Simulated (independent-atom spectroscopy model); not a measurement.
Ho₅Si₃: electron backscattering and penetration

Material: Ho₅Si₃, density 7.866 g/cm³ (from a DFT-relaxed cell). Monte Carlo simulation with 6000 electron tracks, free-atom Dirac elastic cross sections and the Joy-Luo stopping power; no straggling, secondaries or channelling.

Input settings:

```yaml
task: "sem"
elements: ["Ho", "Si"]
counts: [5, 3]
density: 7.866   # g/cm^3
beam_energy: [7, 10, 25]   # keV
tilt: 60   # deg
```

Beam tilt 60° from the normal.

| beam (keV) | backscatter coefficient | mean exit energy / beam energy | depth holding 99 % of tracks (nm) | median deposition depth (nm) | radius holding 90 % of exits (nm) |
| --- | --- | --- | --- | --- | --- |
| 7 | 0.57 | 0.80 | 220 | 54 | 130 |
| 10 | 0.58 | 0.80 | 380 | 95 | 220 |
| 25 | 0.60 | 0.83 | 1600 | 420 | 900 |

Run: 0.73 s of CPU time on 1 thread of Intel(R) Xeon(R) Processor @ 2.60GHz (shared host), peak memory 0.87 GiB.
